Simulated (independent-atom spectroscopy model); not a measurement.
Model calculation of the angle-resolved photoelectron peak ratio of a uniform film on a substrate, with effective attenuation lengths from TPP-2M inelastic mean free paths (nominal band gaps) corrected for elastic scattering by the single-scattering albedo, Dirac-Hartree-Slater cross sections, magic-angle geometry in the dipole approximation. Angles are from the surface normal. Film MgF₂ (3.03 g/cm³) on MgO (3.58 g/cm³), photon energy 1486.7 eV, peaks F 1s (film) and O 1s (substrate).

Attenuation lengths: 2.15 nm for the film peak in the film, 2.49 nm for the substrate peak in the film and 2.03 nm in the substrate.

Task: The model is R = R∞·[1 − exp(−d/(L_f cos θ))]/exp(−d/(L_s cos θ)), with L_f and L_s the lengths of the film and substrate peaks in the film, and R∞ = 1.762 the ratio of the two bulk signals. How thick is the film?

```tsv
emission angle (°)	film/substrate ratio
0	96.6
10	103
20	125
30	181
```

Result: d = 10 nm. At normal emission 1 − exp(−d/L_f) = 0.991 and exp(−d/L_s) = 0.0181, which gives R ≈ 96.6.
